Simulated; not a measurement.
**Question.** Each is relaxed and computed with an electronic-structure code at the LDA level (PAW). Which is the only one with a gap?
(A) CaZn2Sb2, P-3m1 (Ca on 1a, Zn on 2d, Sb on 2d)
(B) Ga2BiAs, P-4m2 (Ga on 2g, Bi on 1a, As on 1c)
(C) ZnCdSe2, P-4m2 (Zn on 1c, Cd on 1a, Se on 2g)
(D) InGaAs2, P-4m2 (In on 1d, Ga on 1b, As on 2g)

**Answer.** C, ZnCdSe2, P-4m2 (Zn on 1c, Cd on 1a, Se on 2g). ZnCdSe2: gap 0.69 eV (direct); CaZn2Sb2: metal; Ga2BiAs: metal; InGaAs2: metal. LDA underestimates gaps and can close small ones: real CaZn2Sb2 and (In,Ga)As alloys are semiconductors, so "metal" here is the LDA result, not the materials' nature. Standing as an ambient phase not checked: ZnCdSe2, P-4m2 (Zn on 1c, Cd on 1a, Se on 2g); CaZn2Sb2, P-3m1 (Ca on 1a, Zn on 2d, Sb on 2d); Ga2BiAs, P-4m2 (Ga on 2g, Bi on 1a, As on 1c); InGaAs2, P-4m2 (In on 1d, Ga on 1b, As on 2g). Ordered models of mixed-site alloys: ZnCdSe2, Ga2BiAs and InGaAs2. All cells were relaxed under the symmetry of their starts (and spin orders); stability against distortions was not tested throughout. Scalar-relativistic: spin–orbit coupling is off unless named, which matters more the heavier the elements.

Potentials: the later of the program's two PAW sets.
